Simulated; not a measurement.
MgO (rock salt, Fm-3m) under volume change, PBEsol (plane waves, PAW), scaled uniformly.

```tsv
V (Å³/atom)	E − E(relaxed) (meV/atom)	P (GPa)	gap on the k-mesh (eV)
8.518	43.7	18.02	5.58
8.799	___	___	___
9.079	___	___	___
9.360	0.0	-0.01	4.62
9.641	3.9	-4.38	4.34
9.922	15.0	-8.14	4.08
10.203	32.1	-11.37	3.84
```

Question: What belongs in the gaps?

Answer: 
- 8.799, E − E(relaxed) (meV/atom): 18.4
- 8.799, P (GPa): 11.06
- 8.799, gap on the k-mesh (eV): 5.24
- 9.079, E − E(relaxed) (meV/atom): 4.3
- 9.079, P (GPa): 5.10
- 9.079, gap on the k-mesh (eV): 4.92

Question: What does a third-order Birch–Murnaghan fit give for V₀, B₀ and B′?

Answer: V₀ = 9.36 Å³/atom, B₀ = 157 GPa, B′ = 4.1.

Question: How does the gap respond to pressure near equilibrium?

Answer: dE_g/d ln V ≈ -9.6 eV, so dE_g/dP = −(dE_g/d ln V)/B₀ ≈ 61 meV/GPa (for the gap sampled on this mesh).

The cell was relaxed with PBEsol under the symmetry of its start; phonons on a q-mesh show no instability. The volume moved by -16 % from the start of the relaxation.

Potentials: the earlier of the program's two PAW sets. The files were generated under PBE; for other functionals the program regenerates the frozen cores, and for LDA and PBEsol the local potential too.
